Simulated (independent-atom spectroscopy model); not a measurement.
X-ray reflectivity of ZrO₂ / Sn / TiSi₂ / Al₂O₃

Model calculation of the specular X-ray reflectivity by Parratt recursion with Névot-Croce roughness and Henke factors; no beam divergence or background; θ is the grazing angle of incidence, not 2θ. Photon energy 10000 eV; layers from the top.

```csv
layer,density (g/cm³),thickness (nm),roughness of its top (nm)
ZrO₂,5.48,9.31,0.56
Sn,6.87,16.8,0.11
TiSi₂,3.77,37.4,0.83
Al₂O₃,3.95,substrate,0.63
```

(θ (°), log₁₀ R): (0.060, -0.01), (0.070, -0.01), (0.080, -0.01), (0.090, -0.01), (0.100, -0.01), (0.110, -0.01), (0.120, -0.01), (0.130, -0.02), (0.140, -0.02), (0.150, -0.02), (0.160, -0.02), (0.170, -0.02), (0.180, -0.03), (0.190, -0.03), (0.200, -0.03), (0.210, -0.04), (0.220, -0.04), (0.230, -0.05), (0.240, -0.06), (0.250, -0.08), (0.260, -0.11), (0.270, -0.17), (0.280, -0.29), (0.290, -0.53), (0.300, -0.99), (0.310, -1.82), (0.320, -1.71), (0.330, -1.37), (0.340, -1.32), (0.350, -1.42), (0.360, -1.60), (0.370, -1.86), (0.380, -2.18), (0.390, -2.16), (0.400, -1.88), (0.410, -1.69), (0.420, -1.62), (0.430, -1.62), (0.440, -1.65), (0.450, -1.71), (0.460, -1.82), (0.470, -1.99), (0.480, -2.22), (0.490, -2.38), (0.500, -2.39), (0.510, -2.34), (0.520, -2.29), (0.530, -2.25), (0.540, -2.22), (0.550, -2.21), (0.560, -2.26), (0.570, -2.39), (0.580, -2.58), (0.590, -2.81), (0.600, -3.05), (0.610, -3.27), (0.620, -3.41), (0.630, -3.30), (0.640, -3.08), (0.650, -2.92)

The reflectivity stays below one half from 0.29° on. Away from its ends the grid shows 4 minima deeper than 0.02 in log₁₀ R, and log₁₀ R is -2.9 at 0.65°.
